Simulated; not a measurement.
LaGa₂:
```yaml
crystal:
  lattice:
    - [4.33232, 0.00000, 0.00000]
    - [-2.16616, 3.75190, 0.00000]
    - [0.00000, 0.00000, 4.45946]
  atoms:
    - { symbol: La, position: [0.00000, 0.00000, 0.00000] }
    - { symbol: Ga, position: [0.33333, 0.66667, 0.50000] }
    - { symbol: Ga, position: [0.66667, 0.33333, 0.50000] }
```

Relaxed with PBE.

Task: Map the electron localisation function on the plane through (0.000, 0.000, 0.000) spanned by u = [0, 0, 1] and v = [1, -1, 0] in lattice vectors, from the unnamed program at the PBE level (PAW).

Result: x is the fraction of u, y of v (the angle between them is 90°; rows are the nearest grid lines); atoms in the plane: La at (0.00, 0.00), Ga at (0.50, 0.33), Ga at (0.50, 0.67).
```
|  =@@@+. ..... .+@@@=  |
|=+%@@%=....:....=%@@%+=|
|%@@@@*:...:::...:*@@@@%|
|@@%*=:..:-===-:..:=*%@@|
|::...:-====-====-:...::|
|....:-===-----===-:....|
|::-=++=--:...:--=++=-::|
|==+**+--:  =  :--+**+==|
|==+**+--:  @  :--+**+==|
|--=+*+=--:...:--=+*+=--|
|::-=+**+=-----=+**+=-::|
|.::=+***+++=+++***+=::.|
|.::=+***+++=+++***+=::.|
|::-=+**+=-----=+**+=-::|
|--=+*+=--:...:--=+*+=--|
|==+**+--:  @  :--+**+==|
|==+**+--:  =  :--+**+==|
|::-=++=--:...:--=++=-::|
|....:-===-----===-:....|
|::...:-====-====-:...::|
|@@%*=:..:-===-:..:=*%@@|
|%@@@@*:...:::...:*@@@@%|
|=+%@@%=....:....=%@@%+=|
|  =@@@+. ..... .+@@@=  |
```
Scale: ten equal steps from -0.027 (start of ' ') to 0.847 (end of '@'), in the order ' .:-=+*#%@'; x runs from 0.000 to 1.00, y from 0.000 (bottom) to 1.00 (top).

The density is the valence pseudo-density with augmentation charge, so density and ELF within about 1 Å of a nucleus are not all-electron values.

Space group P6/mmm. The first step of the workflow began from a Materials Project structure, measured or hypothetical; the Crystallography Open Database files this formula in space group No. 191, but the cells were not matched. Whether it is the stable phase at ambient conditions was not checked. The PBE relaxation kept the symmetry of its start; of distortions, only those at the zone centre were tested. Scalar-relativistic: spin–orbit coupling is off unless named, which matters more the heavier the elements.

Potentials: the later of the program's two PAW sets.
